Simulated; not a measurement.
**ThPtSi in the BaPtSb-type structure**

Computed with an electronic-structure code (plane waves, PAW, 420 eV cutoff): PBEsol, scalar-relativistic, no spin polarisation, 8×8×8 k-mesh, Gaussian smearing of 0.05 eV; PAW files: the program's generated set soft_2.

```
Th Pt Si
1.0
     4.26288    0.00000    0.00000
    -2.13144    3.69176    0.00000
     0.00000    0.00000    3.93197
Th Pt Si
1 1 1
Direct
  0.00000 0.00000 0.00000
  0.66667 0.33333 0.50000
  0.33333 0.66667 0.50000
```

The start was a prototype's sites filled with these elements, not a measured cell.

The run above is the reference. The same cell was run again with other input settings; several of them aren't fit for production, so the rows show the settings' effect and aren't properties of the material.

```tsv
keys changed	outcome	ΔE (meV/atom)	P (GPa)	gap on the mesh (eV)	cell moment (μB)	largest force component (eV/Å)	SCF iterations	rough core-seconds	new warnings
none (reference)	converged	0.0	0.0	metal	–	0.000	–	–	–
scf.convergence.dr2_threshold: 1e-05; basis.ecutwfc: 420 → "33.1 Ry"	converged	-0.5	0.0	metal	–	0.000	6	12	force scf threshold loose; stress scf threshold loose
hamiltonian.dispersion: "d3bjatm"; scf.eigensolver.kind: "davidson"; basis.precision: "f64"	converged	–	-3.8	metal	–	0.000	7	18	–
basis.ecutwfc: 420 → "700 eV"; hamiltonian.xc: "pbesol" → "r2scan"	converged	–	4.1	metal	–	0.000	8	60	–
basis.ecutwfc: 420 → "51.4 Ry"	converged	-1.3	-0.1	metal	–	0.000	6	21	–
basis.ecutrho_ratio: 4 → 9	converged	0.0	0.0	metal	–	0.000	6	12	–
scf.mixing.preconditioner: "ldos"	converged	0.0	0.0	metal	–	0.000	7	13	–
```

ΔE is the energy with the smearing extrapolated to zero. It is left out where the change alters the Hamiltonian or the spin treatment. The varied runs start from atomic densities (corrected by the program's trained start where that serves), with the default search for lower states unless a row changes it.

What happens with these changes: basis.xc_grid: 4; basis.ecutwfc: 420 → "25.7 Ry"?

outcome converged, ΔE (meV/atom) 6.8, P (GPa) 0.0, gap on the mesh (eV) metal, largest force component (eV/Å) 0.000, SCF iterations 6, rough core-seconds 9, new warnings cutoff below recommended.

Changing scf.mixing.preconditioner only steers the path to self-consistency, so the energy stays within 0.5 meV/atom.

The pair part of a dispersion correction pulls inward (a three-body part mostly pushes out), and in metals and ionic crystals with large ions it often overbinds.

Of the reference: These numbers lack spin–orbit coupling.

Hardware for the timed runs behind this: 4 threads of Arm Neoverse N1. The hosts were shared, and the program was a development build.
